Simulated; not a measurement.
An unnamed-code run. Input:

Unnamed-code input:
```yaml
crystal:
  lattice:
    - [4.9194936493, 0.0, 0.0]
    - [0.0, 4.9194936493, 0.0]
    - [0.0, 0.0, 4.9194936493]
  atoms:
    - { symbol: Ga, position: [0.0929261567, 0.0929261567, 0.0929261567] }
    - { symbol: Ga, position: [0.4070738433, 0.9070738433, 0.5929261567] }
    - { symbol: Ga, position: [0.5929261567, 0.4070738433, 0.9070738433] }
    - { symbol: Ga, position: [0.9070738433, 0.5929261567, 0.4070738433] }
    - { symbol: Pt, position: [0.3992638039, 0.3992638039, 0.3992638039] }
    - { symbol: Pt, position: [0.1007361961, 0.6007361961, 0.8992638039] }
    - { symbol: Pt, position: [0.8992638039, 0.1007361961, 0.6007361961] }
    - { symbol: Pt, position: [0.6007361961, 0.8992638039, 0.1007361961] }
kpoints:
  mp_grid: { grid: [8, 8, 8] }
hamiltonian:
  xc: r2scan
  pseudopotentials: { kind: paw }
scf:
  occupations: { method: gaussian, width: 0.1 }
relax:
  f_tol: 0.01
  max_steps: 60
  cell: { stress_tol: 0.015 }
output: { eigenvalues: true }
```

Output (shortened):

```
Relaxation: its limit of steps is 60 (relax.max_steps)
Pseudopotentials: kind: paw
Pseudopotential: Ga, paw, valence charge 13
Pseudopotential: Pt, paw, valence charge 18
Functional definition: r2SCAN
Crystal: 8 atoms, lattice volume = 119.059 Å³
Basis set: ecut = 500 eV, 2969 PW (Γ), exchange–correlation on 144×144×144 points (64 copies of the dense FFT grid, shifted against one another)
Bands: 75, of which v1, the nominal top of the filled ones, is band 62 counted from 1 (61 counted from 0)
Symmetry: 12 space group operations
Space group: P213 (ITA 198), of the structure as read, at distance tolerance 4.9e-5 Å
k-points: 45 of 512 (time reversal used)
PAW frozen core: Ga, regenerated for the run's functional
PAW frozen core: Pt, regenerated for the run's functional
Initial wavefunctions: pseudopotential atomic-orbital guess
Eigensolver: davidson
Functional: x = r2scan, c = r2scan; τ floored in thin density (d = 2e-4 eV/Å³)
all-band conjugate gradients solve this SCF's bands
SCF 1 converged in 8 iterations: F = -65313.633278 eV  dr2 = 7.38e-8
relax step   1: F+E_penalty+E_count = -65313.63327841 eV  Δ(F+E_penalty+E_count) = +0.000e0 eV  max|allowed force component| = 5.939e-3 eV/Å  Δτ_max = 0.0000 Å  P = -0.036 GPa  Ω = 119.059 Å³  (8 SCF iters, dr2 threshold 1.00e-7 eV, accepted)
density extrapolation: transplant  |δρ|_rms = 5.806e-2 e/Å³  SAD shift = 3.579e-3 e/Å³
Crystal: 8 atoms, lattice volume = 119.029 Å³
Initial density: handed on by an earlier stage of this run
Initial wavefunctions: those handed on with the density
SCF 2 converged in 7 iterations: F = -65313.633333 eV  dr2 = 4.21e-10
relax step   2: F+E_penalty+E_count = -65313.63333254 eV  Δ(F+E_penalty+E_count) = -5.413e-5 eV  max|allowed force component| = 4.005e-3 eV/Å  Δτ_max = 0.0009 Å  P = +0.022 GPa  Ω = 119.029 Å³  energy of the carried Pulay correction = +1.550e-5 eV  (7 SCF …
density extrapolation: transplant  |δρ|_rms = 5.807e-2 e/Å³  SAD shift = 6.959e-3 e/Å³
Crystal: 8 atoms, lattice volume = 119.060 Å³
SCF 3 converged in 8 iterations: F = -65313.633349 eV  dr2 = 4.75e-10
relax step   3: F+E_penalty+E_count = -65313.63334903 eV  Δ(F+E_penalty+E_count) = -1.649e-5 eV  max|allowed force component| = 1.142e-3 eV/Å  Δτ_max = 0.0021 Å  P = -0.008 GPa  Ω = 119.060 Å³  energy of the carried Pulay correction = -5.931e-7 eV  (8 SCF …
Crystal: 8 atoms, lattice volume = 119.060 Å³
Initial wavefunctions: pseudopotential atomic-orbital guess (no wavefunctions were taken with the density)
SCF 4 converged in 5 iterations: F = -65313.633349 eV  dr2 = 2.04e-12
relax step   4: F+E_penalty+E_count = -65313.63334903 eV  Δ(F+E_penalty+E_count) = -1.237e-10 eV  max|allowed force component| = 1.142e-3 eV/Å  Δτ_max = 0.0000 Å  P = -0.008 GPa  Ω = 119.060 Å³  stress off target by 7.55e-3 GPa  SCF on the basis re-selected …
SCF converged after 5 iterations
Stability not checked: this state was not tested for a lower state beside it, because too few of the mixer's solves of this state at the end of the SCF gave a …
Free energy (F): -65313.633349 eV
Harris-Foulkes:  -65313.633349 eV  (|F-HF|=1.46e-11)
Internal energy: -65313.624484 eV  (E = F + TS)
E sigma→0 (E₀):  -65313.628916 eV
Entropy (-TS):   -0.008865 eV (-1.108 meV/atom)
Fermi energy:    18.296362 eV
--- Per-component energies (eV) ---
  E_band       = -689.601992
  E_kinetic    = 3021.898806
  E_local      = -12666.915401  (includes V_loc(G=0)·N_el)
  E_nonlocal   = 2520.257096
  E_hartree    = 5418.119486
  E_xc         = -1253.888774
  E_vxc        = -1596.437976  (∫ρ·V_xc dr)
  E_paw        = -45943.556131  (= ΣΔE_a)
  E_vpaw       = -2905.110500  (= ΣTr[D̂ρ^β])
  E_aug_tail   = 0.000446  (compensation charges beyond the density's cutoff)
  E_vtau       = 100.466522  (kinetic-family band-sum trace: ∫τ·v_τ [+ j·A + Jᵃ·Aᵃ] dr)
  E_ewald      = -16406.001755
  E_core_change = -3.538257  (= ΣΔE_core)
  E_smearing   = -0.008865  (= −TS)
  E_closure    =  0.000000  (closes the sum)
  Σ components = -65313.633349   (vs F -65313.633349, Δ=0.00e0)
--- Forces (eV/Å), atoms counted from 1 ---
  atom   1  Ga     0.00114206     0.00114206     0.00114206
  atom   2  Ga    -0.00114206    -0.00114206     0.00114206
  atom   3  Ga     0.00114206    -0.00114206    -0.00114206
  atom   4  Ga    -0.00114206     0.00114206    -0.00114206
  atom   5  Pt    -0.00027152    -0.00027152    -0.00027152
  atom   6  Pt     0.00027152     0.00027152    -0.00027152
  atom   7  Pt    -0.00027152     0.00027152     0.00027152
  atom   8  Pt     0.00027152    -0.00027152     0.00027152
  max |Σ_I F_I| component: 3.69e-17 eV/Å
--- Stress (GPa, compression-positive) ---
       -0.007545       0.000000       0.000000
        0.000000      -0.007545       0.000000
        0.000000       0.000000      -0.007545
  P = ⅓ Tr σ = -0.0075 GPa (-0.075 kbar)
  The stress holds the Pulay correction. Without it, at fixed plane waves, as pw.x and ABINIT print it: P = -0.0923 GPa
  The stress includes an estimate of the error left by incomplete SCF convergence (largest component 0.0001 GPa).
--- Band table (eV; the first three rows and the last of 45) ---
  k-point 0: bands = ["-82.3756", "-82.3688", "-82.3688", "-82.3688", "-36.0839", "-36.0839", "-36.0839", "-36.0434", "-36.0434", "-36.0434", "-36.0220", "-35.9916", "-35.9916", "-35.9662", "-35.9662", "-35.9662", "2.6899", "2.6899", "2.6899", "2.7057", …
  k-point 1: bands = ["-82.3754", "-82.3696", "-82.3688", "-82.3683", "-36.0894", "-36.0848", "-36.0765", "-36.0522", "-36.0457", "-36.0321", "-36.0235", "-35.9908", "-35.9894", "-35.9678", "-35.9677", "-35.9656", "2.6813", "2.6852", "2.6940", "2.7044", …
  k-point 2: bands = ["-82.3749", "-82.3706", "-82.3686", "-82.3680", "-36.0926", "-36.0872", "-36.0687", "-36.0566", "-36.0513", "-36.0281", "-36.0196", "-35.9892", "-35.9841", "-35.9718", "-35.9703", "-35.9664", "2.6710", "2.6815", "2.6958", "2.7032", …
  k-point 44: bands = ["-82.3705", "-82.3705", "-82.3705", "-82.3705", "-36.0821", "-36.0821", "-36.0821", "-36.0821", "-36.0219", "-36.0219", "-36.0219", "-36.0219", "-35.9679", "-35.9679", "-35.9679", "-35.9679", "2.6968", "2.6968", "2.6968", "2.6968", …
  band table: 75 of 75 bands, residual norms ≤ 1.0e-3 eV
--- Relaxed structure (3 steps of the walk, 3 accepted, 1 SCFs on fresh bases) ---
  F+E_penalty+E_count = -65313.63334903 eV   max|allowed force component| = 1.142e-3 eV/Å   (the final SCF, on the basis selected at the relaxed cell)
to start a new deck from the relaxed geometry:
  cell:  # Å, volume = 119.0598 Å³
    - [4.9195090952439715, 0.0, 0.0]
    - [0.0, 4.9195090952439715, 0.0]
    - [0.0, 0.0, 4.9195090952439715]
  atoms:
    - { symbol: Ga, position: [0.09281505457995118, 0.09281505457995118, 0.09281505457995118] }
    - { symbol: Ga, position: [0.40718494542004885, 0.9071849454200488, 0.5928150545799512] }
    - { symbol: Ga, position: [0.5928150545799512, 0.40718494542004885, 0.9071849454200488] }
    - { symbol: Ga, position: [0.9071849454200488, 0.5928150545799512, 0.40718494542004885] }
    - { symbol: Pt, position: [0.3989123835546831, 0.3989123835546831, 0.3989123835546831] }
    - { symbol: Pt, position: [0.10108761644531686, 0.6010876164453168, 0.8989123835546833] }
    - { symbol: Pt, position: [0.8989123835546833, 0.10108761644531686, 0.6010876164453168] }
    - { symbol: Pt, position: [0.6010876164453168, 0.8989123835546833, 0.10108761644531686] }
```

Cost: around 4 core-minutes (rough) on shared cores.

Space group P2_13. The workflow started from a Materials Project entry (that database holds measured and hypothetical structures alike); the Crystallography Open Database copy checked does not list it. The structure is the ordered FeSi (B20) type, in which PtGa is known to crystallise. The r²SCAN relaxation kept the symmetry of its start; its stability against distortions is not shown here. No spin polarisation was allowed. Spin–orbit coupling is left out wherever it is not named.

Potentials: the later of the program's two PAW sets.

The unnamed code is a plane-wave DFT program.
